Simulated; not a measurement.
FeS2:
Space group Pnnm (No. 58); a = 4.3674 Å, b = 5.3332 Å, c = 3.3444 Å, α = 90.00°, β = 90.00°, γ = 90.00°

```json
[
 {"atom": "Fe", "site": "2a", "symmetry": "..2/m", "x": "0.0000", "y": "0.0000", "z": "0.0000"},
 {"atom": "S", "site": "4g", "symmetry": "..m", "x": "0.2072", "y": "0.3744", "z": "0.0000"}
]
```

Relaxed at zero pressure with DFT-PBEsol with PAW potentials.

### Question
The volume is raised by 6 % and shape and atoms relax at that volume. What pressure results, and how do the axes share the change?

### Answer
-8.8 GPa; a 2.2 %, b 1.8 %, c 1.9 %; the energy rises by 23 meV/atom.

### Question
Give the new structure.

### Answer

Space group Pnnm (No. 58); a = 4.464 Å, b = 5.430 Å, c = 3.406 Å, α = β = γ = 90.00°

```
atom  site  symmetry       x       y       z
----  ----  --------  ------  ------  ------
Fe      2a     ..2/m  0.0000  0.0000  0.0000
S       4g       ..m  0.2091  0.3741  0.0000
```

The phase is kept; no other phase was compared at this pressure.

Symmetry was held in the PBEsol relaxation. The workflow began spin-polarised and lost its moments.

Potentials: the later of the program's two PAW sets.
